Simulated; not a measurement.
Starting cell, ZnSnO3 (LiNbO3 type, space group R3c):

```yaml
crystal:
  lattice:
    - [2.67093, 1.54206, 4.73645]
    - [-2.67093, 1.54206, 4.73645]
    - [0.00000, -3.08413, 4.73645]
  atoms:
    - { symbol: Zn, position: [0.29375, 0.29375, 0.29375] }
    - { symbol: Zn, position: [0.79375, 0.79375, 0.79375] }
    - { symbol: Sn, position: [0.01220, 0.01220, 0.01220] }
    - { symbol: Sn, position: [0.51220, 0.51220, 0.51220] }
    - { symbol: O, position: [0.72372, 0.11700, 0.40362] }
    - { symbol: O, position: [0.40362, 0.72372, 0.11700] }
    - { symbol: O, position: [0.11700, 0.40362, 0.72372] }
    - { symbol: O, position: [0.90362, 0.61700, 0.22372] }
    - { symbol: O, position: [0.22372, 0.90362, 0.61700] }
    - { symbol: O, position: [0.61700, 0.22372, 0.90362] }
```

The atoms are displaced by Q × the pattern below (from a DFPT mode at Γ, largest move 1; Q in Å), at fixed cell.

```tsv
atom	x	y	z
Zn1	0.000	0.000	0.011
Zn2	0.000	0.000	-0.011
Sn3	0.000	0.000	-0.007
Sn4	0.000	0.000	0.007
O5	-0.562	-0.488	0.667
O6	0.704	-0.243	0.667
O7	-0.142	0.731	0.667
O8	-0.142	-0.731	-0.667
O9	0.704	0.243	-0.667
O10	-0.562	0.488	-0.667
```

Level of theory: PBE (plane waves to 420 eV, PAW, scalar-relativistic). k mesh 8×8×8 (Γ-centred), Fermi-Dirac smearing 0.05 eV. Energies are smeared free energies. ZnSnO3 was placed on the LiNbO3 prototype, a structure known from high-pressure synthesis. ZnSnO3 was relaxed with its symmetry unable to fall. The zero of ΔE is the undisplaced structure.

```csv
Q (Å),ΔE (meV/cell)
-0.1000,withheld
-0.0833,509
-0.0667,325
-0.0500,182
-0.0333,81
-0.0167,20
0.0000,0
0.0167,20
0.0333,81
0.0500,182
0.0667,325
0.0833,509
0.1000,withheld
```

Problem. Fit an even polynomial form (powers 2, 4) to the given rows and predict ΔE at Q = -0.1000.

Solution. Least squares on the 11 given rows: ΔE = (72560)·Q² + (113200)·Q⁴, in meV/cell with Q in Å; root-mean-square residual 0.2 meV/cell. At -0.1000 the fit gives 737 meV/cell; the calculation gives 736 meV/cell, so the extrapolation is off by 1 (+0.1 %). The quadratic term alone would give 726 meV/cell.

(For displaced atoms, the force is minus the slope of the energy, and its curvature is a force constant, which sets phonon frequencies.)
